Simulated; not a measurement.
The cell whose phonons are given is a generated cell of AlNi: the first start was made by placing the elements on the sites of a structure type, and the end was not matched to a known phase here, so it may be hypothetical. Known forms of AlNi include space group No. 221.

Phonons of a relaxed structure of AlNi by density-functional perturbation theory (low response-accuracy setting, no LO–TO term) at Γ and zone-boundary points with q components 0 or ½ of the primitive reciprocal vectors. These are r2SCAN (plane waves to 500 eV, PAW, scalar-relativistic) values and carry that method's errors. Γ-centred k-mesh 16×16×10, Fermi–Dirac smearing 0.05 eV. The values are rounded to 5 cm⁻¹; in metals and narrow-gap cells they move by 10 % and more with mesh and smearing.

```
CELL_PARAMETERS angstrom
      2.72044     0.00000     0.00000
     -1.36022     2.35597     0.00000
      0.00000     0.00000     3.79821
ATOMIC_POSITIONS crystal
  Ni 0.00000 0.00000 0.00000
  Al 0.66667 0.33333 0.50000
```

Space group P-6m2 (No. 187).

```
q            wavenumbers (cm⁻¹; i marks imaginary)
-----------  -------------------------------------
Γ                            0 (×3), 225 (×2), 370
M (½, 0, 0)           140, 175, 215, 285, 315, 435
A (0, 0, ½)           130 (×2), 185 (×2), 225, 360
L (½, 0, ½)           155, 165, 205, 275, 335, 430
```

No instability shows at these points (nothing beyond 15i cm⁻¹, the threshold used here). Other wavevectors were not sampled, so this does not prove stability.

No spin polarisation in the result. A magnetic state may lie lower.
